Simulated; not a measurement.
C in space group R-3m (No. 166; C on 6c, C on 6c) is relaxed with PBEsol in a plane-wave PAW code. What lattice parameters of the conventional cell result?

a = 2.459 Å, c = 23.447 Å.

Give the free coordinates with the occupied sites.

In one choice of origin and axes:

| atom | site | symmetry | x | y | z |
|---|---|---|---|---|---|
| C | 6c | 3m | 0.0000 | 0.0000 | 0.0784 |
| C | 6c | 3m | 0.0000 | 0.0000 | 0.2550 |

Is it a metal or does it have a gap at this level?

No gap at this level.

The workflow started from a Materials Project entry (that database holds measured and hypothetical structures alike); the Crystallography Open Database files this formula in space group No. 166, but the cells were not matched. It is not the phase usual at ambient conditions (space group No. 194, 227). The PBEsol relaxation kept the symmetry of its start; its stability against distortions is not shown here. A crystal of weakly bound layers computed without a dispersion correction: the cell and the soft elastic constants depend strongly on that.

Potentials: the later of the program's two PAW sets.
